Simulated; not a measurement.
SiC in space group P6_222 (No. 180; Si on 3d, C on 3c) under volume change, the unnamed program at the HSE06 level (PAW), shape and atoms relaxed at each volume.

| V (Å³/atom) | E − E(relaxed) (meV/atom) | P (GPa) | gap on the k-mesh (eV) |
|---|---|---|---|
| 8.625 | 67.6 | 27.41 | 1.47 |
| 8.910 | [?] | [?] | [?] |
| 9.194 | 6.8 | 7.84 | 1.59 |
| 9.478 | 0.0 | -0.02 | 1.63 |
| 9.763 | 6.2 | -6.81 | 1.67 |
| 10.047 | 23.6 | -12.67 | 1.70 |
| 10.331 | [?] | [?] | [?] |

Question: Complete the blanks.

Answer: 
- 8.910, E − E(relaxed) (meV/atom): 28.5
- 8.910, P (GPa): 16.92
- 8.910, gap on the k-mesh (eV): 1.53
- 10.331, E − E(relaxed) (meV/atom): 50.7
- 10.331, P (GPa): -17.73
- 10.331, gap on the k-mesh (eV): 1.73

Question: What does a third-order Birch–Murnaghan fit give for V₀, B₀ and B′?

Answer: V₀ = 9.48 Å³/atom, B₀ = 243 GPa, B′ = 3.8.

Question: How does the gap respond to pressure near equilibrium?

Answer: dE_g/d ln V ≈ 1.4 eV, so dE_g/dP = −(dE_g/d ln V)/B₀ ≈ -5.8 meV/GPa (for the gap sampled on this mesh).

A made-up cell: these elements were put on the sites of a structure type; neither database checked (COD, Materials Project) lists it. It is not the phase usual at ambient conditions (space group No. 186, 216). The HSE06 relaxation kept the symmetry of its start; whether a distortion lowers the energy is not shown.

Potentials: the later of the program's two PAW sets.
